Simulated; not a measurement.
Input:

Input:
```yaml
crystal:
  lattice:
    - [3.496489611, 0.0, 0.0]
    - [-1.7482448055, 3.0280488272, 0.0]
    - [0.0, 0.0, 13.7129395082]
  atoms:
    - { symbol: Te, position: [0.3333333333, 0.6666666667, 0.6175346681] }
    - { symbol: Te, position: [0.6666666667, 0.3333333333, 0.3824653319] }
    - { symbol: Te, position: [0.6666666667, 0.3333333333, 0.1175346681] }
    - { symbol: Te, position: [0.3333333333, 0.6666666667, 0.8824653319] }
    - { symbol: Mo, position: [0.3333333333, 0.6666666667, 0.25] }
    - { symbol: Mo, position: [0.6666666667, 0.3333333333, 0.75] }
kpoints:
  mp_grid: { grid: [9, 9, 2] }
basis: { xc_grid: 2 }
hamiltonian:
  xc: pbe
  dispersion: d3bj
  pseudopotentials: { kind: paw }
scf:
  occupations: { method: gaussian, width: 0.01 }
relax:
  f_tol: 0.01
  max_steps: 60
  cell: { stress_tol: 0.008 }
output: { eigenvalues: true }
```

Output (shortened):

```
Pseudopotential: Te, paw, valence charge 16
Pseudopotential: Mo, paw, valence charge 14
Functional definition: PBE
Crystal: 6 atoms, lattice volume = 145.186 Å³
Basis set: ecut = 420 eV, 2835 PW (Γ), exchange–correlation on 48×48×192 points (8 copies of the dense FFT grid, shifted against one another)
Bands: 56, of which v1, the nominal top of the filled ones, is band 46 counted from 1 (45 counted from 0)
Symmetry: 24 space group operations
Space group: P63/mmc (ITA 194), of the structure as read, at distance tolerance 5.3e-5 Å
k-points: 24 of 162
SCF iter   1: F=—  HF=-37836.626076 eV  |F-HF|=—  |Δ(HF+E_count)|=         —  Δρ=4.30e-3  dr2=1.13e-2  ethr=1.77e-3  ⟨swp⟩=7.5  Hψ=5214  notcnv=0  defer=1
preconditioner: auto → Resta (q_TF=auto, 2.529 Å⁻¹)
SCF iter   2: F=—  HF=-37836.633701 eV  |F-HF|=—  |Δ(HF+E_count)|=   7.62e-3  Δρ=2.54e-3  dr2=3.67e-3  ethr=1.22e-5  ⟨swp⟩=2.9  Hψ=2294  notcnv=0  defer=62
SCF iter   3: F=—  HF=-37836.636766 eV  |F-HF|=—  |Δ(HF+E_count)|=   3.07e-3  Δρ=1.25e-3  dr2=1.45e-3  ethr=3.99e-6  ⟨swp⟩=2.0  Hψ=1768  notcnv=0  defer=62
SCF iter   4: F=—  HF=-37836.637725 eV  |F-HF|=—  |Δ(HF+E_count)|=   9.59e-4  Δρ=1.09e-4  dr2=1.31e-5  ethr=1.57e-6  ⟨swp⟩=2.0  Hψ=1846  notcnv=0  defer=62
SCF iter   5: F=—  HF=-37836.637764 eV  |F-HF|=—  |Δ(HF+E_count)|=   3.91e-5  Δρ=4.21e-5  dr2=2.60e-6  ethr=1.43e-8  ⟨swp⟩=2.9  Hψ=2361  notcnv=0  defer=62
SCF iter   6: F=—  HF=-37836.637769 eV  |F-HF|=—  |Δ(HF+E_count)|=   4.51e-6  Δρ=1.05e-5  dr2=1.92e-7  ethr=2.83e-9  ⟨swp⟩=2.0  Hψ=1710  notcnv=0  defer=62
SCF iter   7: F=-37836.637769 eV  HF=-37836.637769 eV  |F-HF|=1.17e-8  |Δ(HF+E_count)|=   1.97e-7  Δρ=3.42e-6  dr2=2.30e-8  ethr=1.09e-10  ⟨swp⟩=10.3  Hψ=5155  notcnv=0
SCF 1 converged in 7 iterations: F = -37836.637769 eV  dr2 = 2.30e-8
relax step   1: F+E_penalty+E_count = -37836.63776895 eV  Δ(F+E_penalty+E_count) = +0.000e0 eV  max|allowed force component| = 1.398e-2 eV/Å  Δτ_max = 0.0000 Å  P = +0.031 GPa  Ω = 145.186 Å³  (7 SCF iters, dr2 threshold 1.00e-7 eV, accepted)
Crystal: 6 atoms, lattice volume = 144.696 Å³
Basis set: ecut = 420 eV, 2811 PW (Γ), exchange–correlation on 48×48×192 points (8 copies of the dense FFT grid, shifted against one another)
iter 1 solved again at ethr=7.48e-7 eV; its pass at ethr=3.10e-3 eV (dr2=6.88e-4 eV) is discarded
SCF iter   1: F=—  HF=-37836.637505 eV  |F-HF|=—  |Δ(HF+E_count)|=         —  Δρ=5.72e-4  dr2=6.39e-4  ethr=7.48e-7  ⟨swp⟩=3.1  Hψ=6261  notcnv=0
preconditioner: auto → Resta (q_TF=auto, 2.530 Å⁻¹)
SCF iter   2: F=—  HF=-37836.637432 eV  |F-HF|=—  |Δ(HF+E_count)|=   7.36e-5  Δρ=3.24e-4  dr2=2.09e-4  ethr=6.94e-7  ⟨swp⟩=1.0  Hψ=1344  notcnv=0
SCF iter   3: F=—  HF=-37836.637402 eV  |F-HF|=—  |Δ(HF+E_count)|=   2.97e-5  Δρ=3.61e-5  dr2=2.23e-6  ethr=2.28e-7  ⟨swp⟩=2.0  Hψ=1512  notcnv=0
SCF iter   4: F=—  HF=-37836.637401 eV  |F-HF|=—  |Δ(HF+E_count)|=   1.26e-6  Δρ=1.20e-5  dr2=2.58e-7  ethr=2.43e-9  ⟨swp⟩=2.5  Hψ=2124  notcnv=0
SCF iter   5: F=—  HF=-37836.637401 eV  |F-HF|=—  |Δ(HF+E_count)|=   7.29e-8  Δρ=3.31e-6  dr2=3.80e-8  ethr=2.80e-10  ⟨swp⟩=2.6  Hψ=2169  notcnv=0
SCF iter   6: F=-37836.637401 eV  HF=-37836.637401 eV  |F-HF|=1.86e-9  |Δ(HF+E_count)|=   1.20e-8  Δρ=9.54e-7  dr2=2.11e-9  ethr=1.33e-11  ⟨swp⟩=5.2  Hψ=4382  notcnv=0
SCF 2 converged in 6 iterations: F = -37836.637401 eV  dr2 = 2.11e-9
relax step   2: F+E_penalty+E_count = -37836.63740102 eV  Δ(F+E_penalty+E_count) = +3.679e-4 eV  max|allowed force component| = 5.350e-2 eV/Å  Δτ_max = 0.0088 Å  P = -0.102 GPa  Ω = 144.696 Å³  energy of the carried Pulay correction = +1.005e-4 eV  (6 SCF …
Crystal: 6 atoms, lattice volume = 145.066 Å³
iter 1 solved again at ethr=4.05e-7 eV; its pass at ethr=3.10e-3 eV (dr2=3.72e-4 eV) is discarded
SCF iter   1: F=—  HF=-37836.637900 eV  |F-HF|=—  |Δ(HF+E_count)|=         —  Δρ=4.28e-4  dr2=3.56e-4  ethr=4.05e-7  ⟨swp⟩=3.0  Hψ=6344  notcnv=0
preconditioner: auto → Resta (q_TF=auto, 2.529 Å⁻¹)
SCF iter   2: F=—  HF=-37836.637854 eV  |F-HF|=—  |Δ(HF+E_count)|=   4.56e-5  Δρ=2.14e-4  dr2=9.74e-5  ethr=3.87e-7  ⟨swp⟩=2.0  Hψ=1530  notcnv=0
SCF iter   3: F=—  HF=-37836.637860 eV  |F-HF|=—  |Δ(HF+E_count)|=   5.73e-6  Δρ=1.30e-4  dr2=2.01e-5  ethr=1.06e-7  ⟨swp⟩=1.9  Hψ=1430  notcnv=0
SCF iter   4: F=—  HF=-37836.637857 eV  |F-HF|=—  |Δ(HF+E_count)|=   3.34e-6  Δρ=5.25e-5  dr2=3.82e-6  ethr=2.18e-8  ⟨swp⟩=1.2  Hψ=1351  notcnv=0
SCF iter   5: F=—  HF=-37836.637845 eV  |F-HF|=—  |Δ(HF+E_count)|=   1.15e-5  Δρ=1.06e-5  dr2=1.85e-7  ethr=4.15e-9  ⟨swp⟩=2.2  Hψ=1801  notcnv=0
SCF iter   6: F=—  HF=-37836.637845 eV  |F-HF|=—  |Δ(HF+E_count)|=   3.90e-8  Δρ=1.82e-6  dr2=1.25e-8  ethr=2.01e-10  ⟨swp⟩=2.0  Hψ=1733  notcnv=0
SCF iter   7: F=—  HF=-37836.637845 eV  |F-HF|=—  |Δ(HF+E_count)|=   3.59e-9  Δρ=5.97e-7  dr2=1.69e-9  ethr=1.36e-11  ⟨swp⟩=2.0  Hψ=1746  notcnv=0
SCF iter   8: F=—  HF=-37836.637845 eV  |F-HF|=—  |Δ(HF+E_count)|=  5.38e-10  Δρ=1.17e-7  dr2=2.61e-11  ethr=1.84e-12  ⟨swp⟩=2.0  Hψ=1721  notcnv=0
SCF iter  10: F=-37836.637845 eV  HF=-37836.637845 eV  |F-HF|=7.28e-12  |Δ(HF+E_count)|=  7.28e-12  Δρ=9.37e-9  dr2=1.65e-13  ethr=1.00e-12  ⟨swp⟩=5.3  Hψ=4748  notcnv=0
SCF 3 converged in 10 iterations: F = -37836.637845 eV  dr2 = 1.65e-13
relax step   3: F+E_penalty+E_count = -37836.63784524 eV  Δ(F+E_penalty+E_count) = -7.630e-5 eV  max|allowed force component| = 4.614e-4 eV/Å  Δτ_max = 0.0022 Å  P =  0.000 GPa  Ω = 145.066 Å³  energy of the carried Pulay correction = +2.452e-5 eV  (10 SCF iters, accepted)
Crystal: 6 atoms, lattice volume = 145.061 Å³
iter 1 solved again at ethr=2.18e-10 eV; its pass at ethr=3.10e-3 eV (dr2=2.01e-7 eV) is discarded
SCF iter   1: F=—  HF=-37836.637832 eV  |F-HF|=—  |Δ(HF+E_count)|=         —  Δρ=9.21e-6  dr2=1.78e-7  ethr=2.18e-10  ⟨swp⟩=3.0  Hψ=5968  notcnv=0
preconditioner: auto → Resta (q_TF=auto, 2.529 Å⁻¹)
SCF iter   2: F=—  HF=-37836.637847 eV  |F-HF|=—  |Δ(HF+E_count)|=   1.55e-5  Δρ=5.25e-6  dr2=4.11e-8  ethr=1.94e-10  ⟨swp⟩=2.0  Hψ=1451  notcnv=0
SCF iter   3: F=—  HF=-37836.637847 eV  |F-HF|=—  |Δ(HF+E_count)|=   4.73e-9  Δρ=2.96e-6  dr2=1.85e-8  ethr=4.47e-11  ⟨swp⟩=2.1  Hψ=1609  notcnv=0
SCF iter   4: F=—  HF=-37836.637847 eV  |F-HF|=—  |Δ(HF+E_count)|=   2.26e-9  Δρ=5.32e-7  dr2=5.85e-10  ethr=2.01e-11  ⟨swp⟩=2.0  Hψ=1614  notcnv=0
SCF iter   5: F=-37836.637847 eV  HF=-37836.637847 eV  |F-HF|=3.64e-11  |Δ(HF+E_count)|=  1.09e-10  Δρ=1.84e-7  dr2=6.54e-11  ethr=1.00e-12  ⟨swp⟩=5.2  Hψ=4467  notcnv=0
SCF 4 converged in 5 iterations: F = -37836.637847 eV  dr2 = 6.54e-11
relax step   4: F+E_penalty+E_count = -37836.63784708 eV  Δ(F+E_penalty+E_count) = -1.832e-6 eV  max|allowed force component| = 2.945e-4 eV/Å  Δτ_max = 0.0001 Å  P =  0.000 GPa  Ω = 145.061 Å³  energy of the carried Pulay correction = +2.563e-5 eV  (5 SCF …
Crystal: 6 atoms, lattice volume = 145.061 Å³
iter 1 solved again at ethr=1.14e-7 eV; its pass at ethr=3.10e-3 eV (dr2=1.05e-4 eV) is discarded
SCF iter   1: F=—  HF=-37836.637805 eV  |F-HF|=—  |Δ(HF+E_count)|=         —  Δρ=1.70e-6  dr2=6.71e-10  ethr=1.14e-7  ⟨swp⟩=4.0  Hψ=9232  notcnv=0
preconditioner: auto → Resta (q_TF=auto, 2.529 Å⁻¹)
SCF iter   2: F=—  HF=-37836.637818 eV  |F-HF|=—  |Δ(HF+E_count)|=   1.31e-5  Δρ=8.82e-7  dr2=2.55e-10  ethr=1.00e-12  ⟨swp⟩=4.0  Hψ=3719  notcnv=0
SCF iter   3: F=—  HF=-37836.637818 eV  |F-HF|=—  |Δ(HF+E_count)|=  1.02e-10  Δρ=2.51e-7  dr2=3.50e-11  ethr=1.00e-12  ⟨swp⟩=2.0  Hψ=2448  notcnv=0
SCF iter   4: F=—  HF=-37836.637818 eV  |F-HF|=—  |Δ(HF+E_count)|=  3.64e-11  Δρ=7.94e-8  dr2=1.70e-11  ethr=1.00e-12  ⟨swp⟩=1.0  Hψ=1344  notcnv=0
SCF iter   5: F=—  HF=-37836.637818 eV  |F-HF|=—  |Δ(HF+E_count)|=  1.46e-11  Δρ=5.88e-8  dr2=1.06e-11  ethr=1.00e-12  ⟨swp⟩=1.0  Hψ=1344  notcnv=0
SCF iter   6: F=-37836.637818 eV  HF=-37836.637818 eV  |F-HF|=2.18e-11  |Δ(HF+E_count)|=    0.00e0  Δρ=1.62e-8  dr2=5.23e-13  ethr=1.00e-12  ⟨swp⟩=4.3  Hψ=4836  notcnv=0
SCF 5 converged in 6 iterations: F = -37836.637818 eV  dr2 = 5.23e-13
relax step   5: F+E_penalty+E_count = -37836.63781809 eV  Δ(F+E_penalty+E_count) = +2.899e-5 eV  max|allowed force component| = 2.924e-4 eV/Å  Δτ_max = 0.0000 Å  P = +0.000 GPa  Ω = 145.061 Å³  stress off target by 2.77e-3 GPa  SCF on the basis re-selected at …
basis re-selected at this cell: Δ(F+E_penalty+E_count) = +2.899e-5 eV, ΔP = +0.000 GPa vs the last step
the relaxation is at rest under the 24 symmetry operations that the run kept from its start: a minimum is not shown …
dispersion: the relaxed geometry stands within reach of a switch of an atom's C6, across which e_disp changes (each atom's share, over what another start of …
SCF converged after 6 iterations
Stability not checked: this state was not tested for a lower state beside it, because too few of the mixer's solves of this state at the end of the SCF gave a …
Free energy (F): -37836.637818 eV
Harris-Foulkes:  -37836.637818 eV  (|F-HF|=2.18e-11)
Internal energy: -37836.637818 eV  (E = F + TS)
E sigma→0 (E₀):  -37836.637818 eV
Fermi energy:    13.429319 eV
--- Per-component energies (eV) ---
  E_band       = -1093.399551
  E_kinetic    = 1610.840062
  E_local      = -6941.648590  (includes V_loc(G=0)·N_el)
  E_nonlocal   = -952.611984
  E_hartree    = 3939.314985
  E_xc         = -866.727872
  E_vxc        = -878.266564  (∫ρ·V_xc dr)
  E_paw        = -25053.936962  (= ΣΔE_a)
  E_vpaw       = -1810.341839  (= ΣTr[D̂ρ^β])
  E_aug_tail   = -0.000574  (compensation charges beyond the density's cutoff)
  E_ewald      = -9568.542311
  E_disp       = -3.324571  (pairwise vdW)
  E_smearing   =  0.000000  (= −TS)
  E_closure    = 0.000000  (closes the sum)
  Σ components = -37836.637818   (vs F -37836.637818, Δ=0.00e0)
  [band-id]    e_kinetic+e_local+e_nonlocal+2·e_hartree+e_vxc+e_vpaw+e_augmentation_tail = -1093.399520   (vs E_band -1093.399551, Δ=3.07e-5)
--- Forces (eV/Å), atoms counted from 1 ---
  atom   1  Te     0.00000000     0.00000000     0.00029242
  atom   2  Te     0.00000000     0.00000000    -0.00029242
  atom   3  Te     0.00000000     0.00000000     0.00029242
  atom   4  Te     0.00000000     0.00000000    -0.00029242
  atom   5  Mo     0.00000000     0.00000000     0.00000000
  atom   6  Mo     0.00000000     0.00000000     0.00000000
  max |Σ_I F_I| component: 6.94e-18 eV/Å
--- Stress (GPa, compression-positive) ---
        0.001435       0.000000       0.000000
        0.000000       0.001435       0.000000
        0.000000       0.000000      -0.002768
  P = ⅓ Tr σ = 0.0000 GPa (0.000 kbar)
--- Band table (eV; the first three rows and the last of 24) ---
  k-point 0: bands = ["-47.7548", "-47.7548", "-23.6851", "-23.6851", "-23.6844", "-23.6844", "-23.6742", "-23.6742", "-23.6738", "-23.6738", "-23.6217", "-23.6217", "-23.6189", "-23.6189", "-23.6114", "-23.6114", "-23.6088", "-23.6088", "-23.6020", …
  k-point 1: bands = ["-47.7548", "-47.7548", "-23.6847", "-23.6847", "-23.6847", "-23.6847", "-23.6740", "-23.6740", "-23.6740", "-23.6740", "-23.6205", "-23.6205", "-23.6205", "-23.6205", "-23.6099", "-23.6099", "-23.6099", "-23.6099", "-23.6012", …
  k-point 2: bands = ["-47.7537", "-47.7537", "-23.6839", "-23.6833", "-23.6821", "-23.6815", "-23.6762", "-23.6757", "-23.6715", "-23.6711", "-23.6227", "-23.6222", "-23.6199", "-23.6198", "-23.6148", "-23.6123", "-23.6117", "-23.6090", "-23.6006", …
  k-point 23: bands = ["-47.7435", "-47.7435", "-23.6894", "-23.6894", "-23.6667", "-23.6667", "-23.6612", "-23.6612", "-23.6606", "-23.6606", "-23.6399", "-23.6399", "-23.6287", "-23.6287", "-23.6162", "-23.6162", "-23.6161", "-23.6161", "-23.5930", …
--- Relaxed structure (4 steps of the walk, 3 accepted, 1 SCFs on fresh bases) ---
  F+E_penalty+E_count = -37836.63781809 eV   max|allowed force component| = 2.924e-4 eV/Å   (the final SCF, on the basis selected at the relaxed cell)
  cell:  # Å, volume = 145.0610 Å³
    - [3.4965631709304503, 0.0, 0.0]
    - [-1.7482815854652252, 3.0281125319628406, 0.0]
    - [0.0, 0.0, 13.700524460984575]
  atoms:
    - { symbol: Te, position: [0.33333333333333326, 0.6666666666666665, 0.6173642039439724] }
    - { symbol: Te, position: [0.6666666666666665, 0.33333333333333326, 0.3826357960560278] }
    - { symbol: Te, position: [0.6666666666666665, 0.33333333333333326, 0.11736420394397219] }
    - { symbol: Te, position: [0.33333333333333326, 0.6666666666666665, 0.8826357960560277] }
    - { symbol: Mo, position: [0.33333333333333326, 0.6666666666666665, 0.25] }
    - { symbol: Mo, position: [0.6666666666666665, 0.33333333333333326, 0.75] }
```

Cost: around 60 core-seconds (rough) on shared cores.

Space group P6_3/mmc. Symmetry was held in the PBE+D3(BJ) relaxation. No spin polarisation was allowed. Spin–orbit coupling is left out wherever it is not named.

Potentials: the later of the program's two PAW sets.

The program is a plane-wave DFT code.
